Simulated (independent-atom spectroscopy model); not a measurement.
**X-ray reflectivity of In / MgO / Rh / Si**

Simulated: specular X-ray reflectivity by Parratt recursion with Névot-Croce roughness and Henke factors; no beam divergence or background; θ is the grazing angle of incidence, not 2θ. Photon energy 8047.8 eV; layers from the top.

| layer | density (g/cm³) | thickness (nm) | roughness of its top (nm) |
| --- | --- | --- | --- |
| In | 7.27 | 14 | 0.85 |
| MgO | 3.56 | 20.1 | 0.18 |
| Rh | 12.12 | 13.2 | 0.86 |
| Si | 2.33 | substrate | 0.44 |

```
θ (°)  log₁₀ R
 0.07    -0.02
 0.09    -0.02
 0.11    -0.03
 0.13    -0.04
 0.15    -0.04
 0.17    -0.05
 0.19    -0.06
 0.21    -0.07
 0.23    -0.08
 0.25    -0.09
 0.27    -0.11
 0.29    -0.13
 0.31    -0.35
 0.33    -0.16
 0.35    -0.23
 0.37    -0.42
 0.39    -1.47
 0.41    -0.30
 0.43    -0.39
 0.45    -0.79
 0.47    -1.02
 0.49    -0.68
 0.51    -0.83
 0.53    -1.72
 0.55    -1.84
 0.57    -1.57
 0.59    -1.67
 0.61    -1.36
 0.63    -1.28
 0.65    -1.56
 0.67    -2.16
 0.69    -1.83
 0.71    -1.64
 0.73    -1.86
 0.75    -2.50
 0.77    -2.54
 0.79    -2.32
 0.81    -2.59
 0.83    -2.73
 0.85    -2.26
 0.87    -2.14
 0.89    -2.40
 0.91    -3.23
 0.93    -2.74
 0.95    -2.31
 0.97    -2.29
 0.99    -2.53
 1.01    -2.85
 1.03    -2.86
 1.05    -2.93
```

The reflectivity stays below one half from 0.37° on. Away from its ends the grid shows 9 minima deeper than 0.02 in log₁₀ R, and log₁₀ R is -2.9 at 1.05°.
